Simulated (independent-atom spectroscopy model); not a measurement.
Calculated thin-foil intensities (RBEB ionisation, xraylib yields and rates) for an ideal detector. Only a fixed set of main lines is modelled (Kα, Kβ; from Sc Lℓ, Lη, Lα, Lβ1-4,6,15, Lγ1-3; from Gd Mα and Mβ, which are rough), and Siegbahn partners within 80 eV are merged at their weighted mean. Lines under 0.5 % are left out. Conditions: 300 keV beam, spectrum up to 20 keV.

Task: Which composition gives this spectrum?

```tsv
energy (keV)	relative intensity
0.525	100.0
0.556	5.6
0.568	1.6
0.637	42.3
0.648	13.1
0.720	2.6
4.633	2.6
5.146	0.78
5.228	65.2
5.722	28.7
5.723	4.3
5.829	6.5
5.893	0.60
5.895	70.2
6.090	10.7
6.490	9.4
6.604	4.9
6.894	2.6
```

In this model the signal per atom, relative to the largest, is 0.475 for the peak at 0.525, 1.00 for the peak at 5.895, 0.929 for the peak at 5.228.

A. NdMnO₃
B. Nd₂Mn₂O₃
C. Nd₂MnO
D. NdMn₇O₁₂

Result: A. Assignments: 0.525 O Kα1,2, 0.556 Mn Lℓ, 0.568 Mn Lη, 0.637 Mn Lα1,2, 0.648 Mn Lβ1, 0.720 Mn Lβ3,4, 4.633 Nd Lℓ, 5.146 Nd Lη, 5.228 Nd Lα1,2, 5.722 Nd Lβ1, 5.723 Nd Lβ4, 5.829 Nd Lβ3, 5.893 Nd Lβ6, 5.895 Mn Kα1,2, 6.090 Nd Lβ2,15, 6.490 Mn Kβ1,3, 6.604 Nd Lγ1, 6.894 Nd Lγ2,3. Intensity over signal per atom gives O 100.0/0.475 ≈ 210, Mn 70.2/1.00 ≈ 70, Nd 65.2/0.929 ≈ 70, in the ratio 3 : 1 : 1.
